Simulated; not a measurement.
ZnGaNO in space group P3m1 (No. 156; Ga on 1b, N on 1b, Zn on 1c, O on 1c), PBEsol (plane waves, PAW), all energies at zero smearing, with the estimated change up to a 700 eV cutoff added, with one set of potentials and settings (totals compare only within such a set). Cell of 4 atoms (1 Ga, 1 N, 1 Zn, 1 O): -7963.979 eV.

```csv
element,reference phase,E (eV/atom)
Ga,"Cmce, 4 atoms in the cell",-3743.2073
N,"Pa-3, 8 atoms in the cell",-378.4910
Zn,"P6_3/mmc, 2 atoms in the cell",-3280.9105
O,"C2/m, 4 atoms in the cell, spin-polarised",-558.3609
```

Formation energy per atom, worked out: (-7963.979 − 1×(-3743.2073) − 1×(-378.4910) − 1×(-3280.9105) − 1×(-558.3609))/4 = -0.752 eV/atom (-73 kJ per mol of atoms), at 0 K, without zero-point energy or fitted corrections.

The start of the workflow was typed in or built on a structure type; the Crystallography Open Database copy checked does not list it. Whether it is the stable phase at ambient conditions was not checked. The cell was relaxed with PBEsol under the symmetry of its start; of distortions, only those at the zone centre were tested. The references are the lowest solids computed at this level, not always the standard phases (solids in place of the gases).

Potentials: the earlier of the program's two PAW sets. The files were generated under PBE; for other functionals the program regenerates the frozen cores, and for LDA and PBEsol the local potential too.
